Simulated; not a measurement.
SiO2:
```cif
data_O4Si2
_chemical_formula_sum 'Si2 O4'
_space_group_name_H-M_alt 'P42/mnm'
_space_group_IT_number 136
_space_group_name_Hall '-P 4n 2n'
_cell_length_a 4.18476
_cell_length_b 4.18476
_cell_length_c 2.66844
_cell_angle_alpha 90.000
_cell_angle_beta 90.000
_cell_angle_gamma 90.000
loop_
_atom_site_label
_atom_site_type_symbol
_atom_site_symmetry_multiplicity
_atom_site_Wyckoff_symbol
_atom_site_fract_x
_atom_site_fract_y
_atom_site_fract_z
_atom_site_occupancy
Si1 Si 2 a 0.00000 0.00000 0.00000 1
O1 O 4 f 0.30610 0.30610 0.00000 1
```

Relaxed at zero pressure with r²SCAN (plane waves, PAW).

Question: The volume is lowered by 3 % and shape and atoms relax at that volume. What pressure results, and how do the axes share the change?

Answer: 10.0 GPa; a -1.2 %, b -1.2 %, c -0.6 %; the energy rises by 7 meV/atom.

Question: The gap sampled on the k-mesh is 6.53 eV before. And after?

Answer: 7.03 eV.

Question: Give the new structure.

Answer: 
Space group P4₂/mnm (No. 136); a = b = 4.135 Å, c = 2.652 Å, α = β = γ = 90.00°

```json
[
 {"atom": "Si", "site": "2a", "symmetry": "m.mm", "x": "0.0000", "y": "0.0000", "z": "0.0000"},
 {"atom": "O", "site": "4f", "symmetry": "m.2m", "x": "0.3049", "y": "0.3049", "z": "0.0000"}
]
```

The phase is kept; no other phase was compared at this pressure.

Space group P4_2/mnm (rutile). This is a known high-pressure phase of the composition, computed here at zero pressure and temperature. The cell was relaxed with r²SCAN under the symmetry of its start; phonons on a q-mesh show no instability.

Potentials: the earlier of the program's two PAW sets. The files were generated under PBE; for other functionals the program regenerates the frozen cores, and for LDA and PBEsol the local potential too.
